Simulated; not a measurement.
MgF₂ (rutile), relaxed with HSE06 (plane waves, PAW): a = 4.640 Å, b = 4.640 Å, c = 3.055 Å, α = 90.00°, β = 90.00°, γ = 90.00°.

gap (eV): 9.40
B₀ by P(V) fit (GPa): 99.6

Task: The same phase is relaxed and computed with LDA in the same code. What are the cell and these values now?

Result: a = b = 4.556 Å, c = 3.012 Å, α = β = γ = 90.00°.

- gap (eV) = 7.09
- B₀ by P(V) fit (GPa) = 112

All cells were relaxed under the symmetry of their starts (and spin orders); stability against distortions was not tested throughout.

Potentials: the later of the program's two PAW sets.

The program is a plane-wave DFT code.
